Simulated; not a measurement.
CdBr2 in space group R-3m (No. 166; Cd on 3a, Br on 6c) at seven volumes, r²SCAN+D4 in a plane-wave PAW code, shape and atoms relaxed at each. One row is withheld.

```tsv
V (Å³/atom)	P (GPa)	gap on the k-mesh (eV)
26.687	2.51	3.45
27.567	1.42	3.44
28.447	0.60	3.45
29.326	0.00	3.47
30.206	-0.40	3.50
31.086	?	?
31.966	-0.75	3.56
```

**Question.** Fit the shown pressures and predict the withheld one.

**Answer.** P = (3/2)B₀(x^(7/2) − x^(5/2))[1 + (3/4)(B′ − 4)(x − 1)] with x = (V₀/V)^(2/3). Least squares on the six rows gives V₀ = 29.344 Å³/atom, B₀ = 15.8 GPa, B′ = 12.00. At V = 31.086, x = 0.9623 and P = -0.63 GPa. The run itself gave -0.63 GPa.

**Question.** Do the same for the gap.

**Answer.** A parabola in y = ln(V/V₀) gives E_g = 3.47 + (0.7)y + (5)y² eV; at y = 0.0577 that is 3.52 eV. The run gave 3.53 eV.

The first step of the workflow began from a Materials Project structure, measured or hypothetical; the Crystallography Open Database files this formula in space group No. 166, but the cells were not matched. Its standing as an ambient phase is unchecked. Symmetry was held in the r²SCAN+D4 relaxation; whether a distortion lowers the energy is not shown. Spin–orbit coupling is left out wherever it is not named.

Potentials: the later of the program's two PAW sets.
